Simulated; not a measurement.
# CmSb (CsCl-type structure), explained

Method: PBE+U (U_eff = 4 eV on Cm 5f), scalar-relativistic; collinear spin; PAW, 420 eV, Γ-centred 8×8×8 mesh, 0.05 eV Gaussian smearing; PAW files: the program's generated set soft_2.

This is a trial structure: such lanthanide and actinide compounds mostly take the rock-salt structure.

The relaxed structure (symmetry read at 0.01 Å). Symmetry: Pm-3m, No. 221, cubic system. Conventional cell: a = 3.859 Å, b = 3.859 Å, c = 3.859 Å, α = 90.00°, β = 90.00°, γ = 90.00°. Cm (site symmetry m-3m) is surrounded by 8 Sb at 3.34 Å. Around Sb (site symmetry m-3m) lie 8 Cm at 3.34 Å. (Shells end 15 % past the nearest neighbour.)

Task: Should it be a metal or an insulator?

Result: Formal charges Cm³⁺, Sb³⁻ leave Cm³⁺ with an open 5f⁷ shell. The run still finds no gap: within 0.1 eV of the Fermi level the projected states are 55 % Cm 6d, 36 % Sb 5p.

Task: What moment should the f shell carry?

Result: Hund's first rule gives Cm³⁺ with 7 f electrons 7 unpaired spins, a spin moment of 7 μB; the run has 7.13 μB on Cm (atomic spheres) and 7.07 f electrons on orthogonalised orbitals. The moment is close to the ion's, so in this run the shell is localised and nearly fully polarised.

Task: How ionic is it?

Result: Bader charges against formal ones: Cm +1.17 (+3), Sb −1.17 (−3). The cations give up 39 % of the formal charge; Bader charges stay under formal ones because the anions' density reaches into the cations' basins, the more so the higher the formal charge and the softer the anion.

All results together:

* Volume: 28.73 Å³/atom
* Band gap: zero (metallic)
* Density of states at the Fermi level: 0.82 states/(eV·atom)
* Magnetic state: ferromagnetic
* Site spin moments: Cm 7.13; Sb -0.10 μB
* Spin moment of the cell: 7.35 μB
* Bader charges: Cm 1.17; Sb -1.17 e
* f electrons (orthogonalised atomic orbitals): Cm 7.07

Scalar-relativistic only: spin–orbit splittings of the heavy atoms' levels are missing. The run wasn't fully tested for a lower electronic state. Site moments are of spin, integrated over atomic spheres.

Timing: a run of the calculation behind this (2 atoms in its input, 2 SCF iterations) took 10 s on 2 threads of AMD EPYC 9R45 (Zen 5). Launch command: `dft run input.yaml --threads 2 --pin off --max-ram 3072MiB --backend cpu --events-out ev --progress --plain --runs-dir out`. The host was shared, and the program was a development build.
